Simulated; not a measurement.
According to HSE06 in a plane-wave PAW code, SrSnO₃ in the cubic perovskite structure (Pm-3m) relaxes to a = 4.055 Å. Sr has 12 nearest neighbours from 2.87 Å (cuboctahedral); Sn has 6 nearest neighbours from 2.03 Å (octahedral).

The Kohn–Sham gap is 3.21 eV (indirect). The valence maximum lies at R and the conduction minimum at Γ. Gap from HSE06 with spin–orbit coupling: 3.21 eV (at the special points and the edges found without it).

The bulk modulus is 167 GPa. Bader charges are Sr +1.66, Sn +2.63, O -1.43 e.

The cell is a constructed one: a structure type filled with these elements; the Crystallography Open Database files this formula in space group No. 221, but the cells were not matched. Its standing as an ambient phase is unchecked. The HSE06 relaxation kept the symmetry of its start; its stability against distortions is not shown here. The hybrid was solved on a coarse mesh, the path and, where they were found, the r²SCAN edge points; its band edges are the extreme levels among these. Scalar-relativistic: spin–orbit coupling is off unless named, which matters more the heavier the elements.

Potentials: the later of the program's two PAW sets.
